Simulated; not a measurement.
A run. Input:

Input:
```yaml
crystal:
  lattice:
    - [-2.0149065599, 2.0149065599, 6.6068771093]
    - [2.0149065599, -2.0149065599, 6.6068771093]
    - [2.0149065599, 2.0149065599, -6.6068771093]
  atoms:
    - { symbol: Rb, position: [0.0, 0.0, 0.0] }
    - { symbol: P, position: [0.3336895771, 0.3336895771, 0.0] }
    - { symbol: P, position: [0.6663104229, 0.6663104229, 0.0] }
    - { symbol: Ru, position: [0.75, 0.25, 0.5] }
    - { symbol: Ru, position: [0.25, 0.75, 0.5] }
kpoints:
  mp_grid: { grid: [14, 14, 14] }
  band_path:
    path:
      - [[0.0, 0.0, 0.0], [0.0, 0.0, 0.5], [0.25, 0.25, 0.25], [0.0, 0.5, 0.0], [0.0, 0.0, 0.0], [0.5, 0.5, -0.5], [0.2732518425, 0.7267481575, -0.2732518425]]  # Γ-X-P-N-Γ-M-S
      - [[-0.2732518425, 0.2732518425, 0.2732518425], [0.0, 0.0, 0.0]]  # S_0-Γ
      - [[0.0, 0.0, 0.5], [-0.046503685, 0.046503685, 0.5]]  # X-R
      - [[0.5, 0.5, -0.046503685], [0.5, 0.5, -0.5]]  # G-M
    npoints: 12
hamiltonian:
  xc: r2scan
  pseudopotentials: { kind: paw }
scf:
  n_extra_bands: 10
  convergence: { dr2_threshold: 0.0000000001 }
  occupations: { method: gaussian, width: 0.05 }
checkpoint: { write: metal.run }
output:
  forces: true
  stress: true
  eigenvalues: true
  cutoff_correction: 700 eV
  dos:
    e_range: [-15.0, 12.0]
    de: 0.05
    nscf_kmesh: { grid: [22, 22, 22] }
    projected: { site_lists: { cell: [P, Rb, Ru] } }
```

Output (shortened):

```
basis.fft_grid_basis auto: the FFT boxes are laid along the combinations [[1, 0, 1], [0, 1, 1], [0, 0, 1]] of the cell's own vectors, 4.030, 4.030 and 7.195 Å …
Pseudopotential: Rb, paw, valence charge 9
Pseudopotential: P, paw, valence charge 5
Pseudopotential: Ru, paw, valence charge 16
Functional definition: r2SCAN
Crystal: 5 atoms, lattice volume = 107.292 Å³
Basis set: ecut = 500 eV, 2753 PW (Γ), FFT grids on a1+a3, a2+a3, a3, exchange–correlation on 120×120×216 points (64 copies of the dense FFT grid, shifted against one another)
Bands: 36, of which v1, the nominal top of the filled ones, is band 26 counted from 1 (25 counted from 0)
Symmetry: 16 space group operations
Space group: I4/mmm (ITA 139), of the structure as read, at distance tolerance 4.8e-5 Å
k-points: 244 of 2744
SCF iter   1: F=—  HF=-16581.383010 eV  |F-HF|=—  |Δ(HF+E_count)|=         —  Δρ=7.21e-3  dr2=2.90e-2  dr2_τ=4.93e-2  ethr=1.77e-3  ⟨swp⟩=8.1  Hψ=45178  notcnv=0  defer=192
preconditioner: auto → LDOS
SCF iter   2: F=—  HF=-16581.416389 eV  |F-HF|=—  |Δ(HF+E_count)|=   3.34e-2  Δρ=1.89e-3  dr2=4.72e-3  dr2_τ=3.86e-4  ethr=5.68e-5  ⟨swp⟩=2.4  Hψ=18757  notcnv=0  defer=1295
SCF iter   3: F=—  HF=-16581.415285 eV  |F-HF|=—  |Δ(HF+E_count)|=   1.10e-3  Δρ=5.31e-4  dr2=3.23e-4  dr2_τ=3.14e-5  ethr=9.25e-6  ⟨swp⟩=2.0  Hψ=11647  notcnv=0  defer=1295
SCF iter   4: F=—  HF=-16581.415274 eV  |F-HF|=—  |Δ(HF+E_count)|=   1.15e-5  Δρ=2.63e-4  dr2=8.62e-5  dr2_τ=1.20e-5  ethr=6.34e-7  ⟨swp⟩=2.9  Hψ=15846  notcnv=0  defer=1295
SCF iter   5: F=—  HF=-16581.415265 eV  |F-HF|=—  |Δ(HF+E_count)|=   9.25e-6  Δρ=6.09e-5  dr2=7.30e-6  dr2_τ=1.86e-7  ethr=1.69e-7  ⟨swp⟩=2.0  Hψ=10087  notcnv=0  defer=1295
SCF iter   6: F=—  HF=-16581.415261 eV  |F-HF|=—  |Δ(HF+E_count)|=   3.51e-6  Δρ=2.62e-5  dr2=1.17e-6  dr2_τ=2.67e-8  ethr=1.43e-8  ⟨swp⟩=2.1  Hψ=10300  notcnv=0  defer=1295
SCF iter   7: F=—  HF=-16581.415263 eV  |F-HF|=—  |Δ(HF+E_count)|=   2.31e-6  Δρ=5.34e-6  dr2=6.06e-8  dr2_τ=7.81e-10  ethr=2.30e-9  ⟨swp⟩=2.0  Hψ=10686  notcnv=0  defer=1295
SCF iter   8: F=—  HF=-16581.415263 eV  |F-HF|=—  |Δ(HF+E_count)|=   1.81e-9  Δρ=1.62e-6  dr2=4.93e-9  dr2_τ=1.52e-10  ethr=1.19e-10  ⟨swp⟩=2.1  Hψ=10811  notcnv=0  defer=1295
SCF iter  10: F=-16581.415263 eV  HF=-16581.415263 eV  |F-HF|=7.28e-12  |Δ(HF+E_count)|=  1.82e-11  Δρ=8.43e-8  dr2=7.99e-12  dr2_τ=6.06e-13  ethr=1.00e-12  ⟨swp⟩=11.9  Hψ=47652  notcnv=0
SCF 1 converged in 10 iterations: F = -16581.415263 eV  dr2 = 7.99e-12
NSCF: frozen V_eff on 112 k-points
NSCF: frozen V_eff on 834 k-points
SCF converged after 10 iterations
Free energy (F): -16581.415263 eV
Harris-Foulkes:  -16581.415263 eV  (|F-HF|=7.28e-12)
Internal energy: -16581.412561 eV  (E = F + TS)
E sigma→0 (E₀):  -16581.413912 eV
Entropy (-TS):   -0.002702 eV (-0.540 meV/atom)
Estimated correction to a cutoff of 700 eV: -0.006169 eV
Fermi energy:    10.250351 eV
--- Per-component energies (eV) ---
  E_band       = -544.637569
  E_kinetic    = 1373.389260
  E_local      = -6544.856117  (includes V_loc(G=0)·N_el)
  E_nonlocal   = 926.701714
  E_hartree    = 2490.283110
  E_xc         = -612.820475
  E_vxc        = -819.500909  (∫ρ·V_xc dr)
  E_paw        = -10746.298163  (= ΣΔE_a)
  E_vpaw       = -513.159162  (= ΣTr[D̂ρ^β])
  E_aug_tail   = 0.000168  (compensation charges beyond the density's cutoff)
  E_vtau       = 52.221376  (kinetic-family band-sum trace: ∫τ·v_τ [+ j·A + Jᵃ·Aᵃ] dr)
  E_ewald      = -3466.861534
  E_core_change = -0.950523  (= ΣΔE_core)
  E_smearing   = -0.002702  (= −TS)
  E_closure    = 0.000000  (closes the sum)
  Σ components = -16581.415263   (vs F -16581.415263, Δ=0.00e0)
  [band-id]    e_kinetic+e_local+e_nonlocal+2·e_hartree+e_vxc+e_vpaw+e_augmentation_tail+e_vtau = -544.637450   (vs E_band -544.637569, Δ=1.19e-4)
--- Forces (eV/Å), atoms counted from 1 ---
  atom   1  Rb     0.00000000     0.00000000     0.00000000
  atom   2  P      0.00000000     0.00000000    -0.00000377
  atom   3  P      0.00000000     0.00000000     0.00000377
  atom   4  Ru     0.00000000     0.00000000     0.00000000
  atom   5  Ru     0.00000000     0.00000000     0.00000000
  max |Σ_I F_I| component: 7.81e-18 eV/Å
--- Stress (GPa, compression-positive) ---
        0.001552       0.000000       0.000000
        0.000000       0.001552       0.000000
        0.000000       0.000000      -0.002862
  P = ⅓ Tr σ = 0.0001 GPa (0.001 kbar)
--- Band table (eV; the first three rows and the last of 244) ---
  k-point 0: bands = ["-64.2636", "-64.1978", "-33.7947", "-33.7947", "-33.4693", "-33.4693", "-33.3809", "-33.2971", "-18.0526", "-2.2119", "-1.8582", "-1.4830", "-1.4830", "-0.8362", "4.8634", "5.2312", "5.2312", "5.3314", "5.7784", "6.9928", "6.9928", …
  k-point 1: bands = ["-64.2620", "-64.1995", "-33.7974", "-33.7771", "-33.4885", "-33.4675", "-33.3787", "-33.2991", "-18.0500", "-2.1641", "-1.8336", "-1.5012", "-1.4753", "-0.8274", "4.8762", "5.1958", "5.2972", "5.3469", "5.9152", "6.8679", "7.0165", …
  k-point 2: bands = ["-64.2574", "-64.2040", "-33.8050", "-33.7277", "-33.5421", "-33.4625", "-33.3726", "-33.3046", "-18.0427", "-2.0537", "-1.7674", "-1.5517", "-1.4250", "-0.8017", "4.7062", "5.4036", "5.4085", "5.4830", "6.2212", "6.4844", "7.0773", …
  k-point 243: bands = ["-64.2636", "-64.1978", "-33.7947", "-33.7947", "-33.4693", "-33.4693", "-33.3809", "-33.2971", "-18.0523", "-2.5326", "-1.4806", "-1.4806", "-1.2003", "-1.1244", "4.7338", "5.1937", "5.1937", "5.3159", "5.7790", "7.0123", "7.0123", …
```

Cost: about 6 core-minutes (a rough figure) on shared cores.

The first step of the workflow began from a Materials Project structure, measured or hypothetical; the Crystallography Open Database copy checked does not list it. Whether it is the stable phase at ambient conditions was not checked. The r²SCAN relaxation kept the symmetry of its start; whether a distortion lowers the energy is not shown. The run is not spin-polarised. Spin–orbit coupling is left out wherever it is not named.

Potentials: the later of the program's two PAW sets.

The program is a plane-wave DFT code.
